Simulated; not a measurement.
fluorite-structured RaF2

The computed numbers are results of PBEsol, scalar-relativistic (no spin polarisation) in a plane-wave PAW code at 600 eV, Γ-centred 8×8×8 mesh, 0.05 eV Gaussian smearing. The datasets are the program's generated set soft_2.

```
CELL_PARAMETERS angstrom
0.00000 3.16487 3.16487
3.16487 0.00000 3.16487
3.16487 3.16487 0.00000
ATOMIC_POSITIONS crystal
Ra 0.00000 0.00000 0.00000
F 0.25000 0.25000 0.25000
F 0.75000 0.75000 0.75000
```

The start was a prototype's sites filled with these elements; the Crystallography Open Database holds the compound in this structure.

Elastic constants come from the stress of slightly strained cells with relaxed atoms, in GPa, Voigt order xx, yy, zz, yz, xz, xy in the Cartesian frame of the vectors above.

```
85 42 42  0  0  0
42 85 42  0  0  0
42 42 85  0  0  0
 0  0  0 24  0  0
 0  0  0  0 24  0
 0  0  0  0  0 24
```

**Question.** Is the crystal mechanically stable, and what are its polycrystalline moduli?

**Answer.** Stable against homogeneous strain: the smallest eigenvalue of the tensor is 24 GPa. Hill averages: K = 56 GPa, G = 23 GPa, E = 60 GPa, ν = 0.32.

For a cubic crystal three numbers say it all: C11 = 84.8, C12 = 42.3, C44 = 23.7 GPa. K = (C11 + 2C12)/3 = 56.5 GPa. The two shear moduli are C44 and C′ = (C11 − C12)/2 = 21.2 GPa, so Zener's ratio C44/C′ is 1.12: nearly isotropic. The Cauchy pressure C12 − C44 is 19 GPa; pair forces would make it zero if every atom sat on a centre of inversion, which isn't so here, so internal relaxation also enters.

It took roughly 80 core-seconds on a shared host.

No spin–orbit coupling, a notable omission for heavy elements.
